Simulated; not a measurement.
A starting guess for Be₂Ru:

```yaml
crystal:
  lattice:
    - [0.00000, 3.01751, 3.01751]
    - [3.01751, 0.00000, 3.01751]
    - [3.01751, 3.01751, 0.00000]
  atoms:
    - { symbol: Be, position: [0.62500, 0.62500, 0.62500] }
    - { symbol: Be, position: [0.12500, 0.62500, 0.62500] }
    - { symbol: Be, position: [0.62500, 0.12500, 0.62500] }
    - { symbol: Be, position: [0.62500, 0.62500, 0.12500] }
    - { symbol: Ru, position: [0.25000, 0.25000, 0.25000] }
    - { symbol: Ru, position: [0.00000, 0.00000, 0.00000] }
```

What pressure does PBEsol in a plane-wave PAW code find here?

4.5 GPa.

Cell and atoms are relaxed under the start's symmetry. What changes?

The volume grows by 2.0 % and the energy changes by -2 meV/atom; space group Fd-3m. Structure at the end of this first relaxation, on a 10×10×10 k-mesh:
```yaml
crystal:
  lattice:
    - [0.00000, 3.03706, 3.03706]
    - [3.03706, 0.00000, 3.03706]
    - [3.03706, 3.03706, 0.00000]
  atoms:
    - { symbol: Be, position: [0.62500, 0.62500, 0.62500] }
    - { symbol: Be, position: [0.12500, 0.62500, 0.62500] }
    - { symbol: Be, position: [0.62500, 0.12500, 0.62500] }
    - { symbol: Be, position: [0.62500, 0.62500, 0.12500] }
    - { symbol: Ru, position: [0.25000, 0.25000, 0.25000] }
    - { symbol: Ru, position: [0.00000, 0.00000, 0.00000] }
```

The cell is a constructed one: a structure type filled with these elements; neither database checked (COD, Materials Project) lists it. Whether it is the stable phase at ambient conditions was not checked. Symmetry was held in the PBEsol relaxation; its stability against distortions is not shown here. No spin polarisation was allowed.

Potentials: the earlier of the program's two PAW sets. The files were generated under PBE; for other functionals the program regenerates the frozen cores, and for LDA and PBEsol the local potential too.
